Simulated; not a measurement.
# CuMo: zone-centre modes

Level of theory: DFT PBE, scalar-relativistic, plane waves, PAW. Settings: 420 eV plane-wave cutoff, Γ-centred 12×12×2 mesh, Gaussian smearing of 0.10 eV. No spin polarisation. Phonons by linear response, acoustic sum rule imposed.

The cell, relaxed at this level:
```xyz
8
Lattice="1.5926 -2.1216 0.0000 1.5926 2.1216 0.0000 0.0000 0.0000 16.7337" Properties=species:S:1:pos:R:3 pbc="T T T"
Cu    1.5926   -1.0608    7.4249
Cu    1.5926    1.0608    9.3088
Cu    1.5926   -1.0608   11.2071
Cu    1.5926    1.0608    5.5266
Mo    1.5926    1.0608   13.3260
Mo    1.5926   -1.0608   15.5903
Mo    1.5926    1.0608    1.1434
Mo    1.5926   -1.0608    3.4077
```

The structure comes from a proposed guess, relaxed at this level; another structure or a mixture of phases may lie lower. In a metal, frequencies depend on the k mesh and the smearing, soft modes most.

Task: Is this structure stable against zone-centre distortions?

Result: Yes, at Γ: no optical mode is imaginary. Strains and other wave vectors aren't tested by this run.

Task: List the optical modes at Γ (i marks imaginary ones).

Result:
```csv
frequency (cm⁻¹),degeneracy
9,1
25,1
42,1
48,1
62,1
65,1
74,1
101,1
108,1
112,1
123,1
127,1
146,1
157,1
166,1
182,1
186,1
187,1
229,1
230,1
259,1
```

The PBE phonon run behind this took 8.2 min on 3 threads of Intel Xeon at 2.7 GHz, with a peak memory of 2.5 GiB. Command: `dft run input.yaml --threads 3 --pin off --max-ram 7680MiB --backend cpu --events-out ev --progress --plain --runs-dir out`. The host was shared, so the time is rough. The program was a development build.
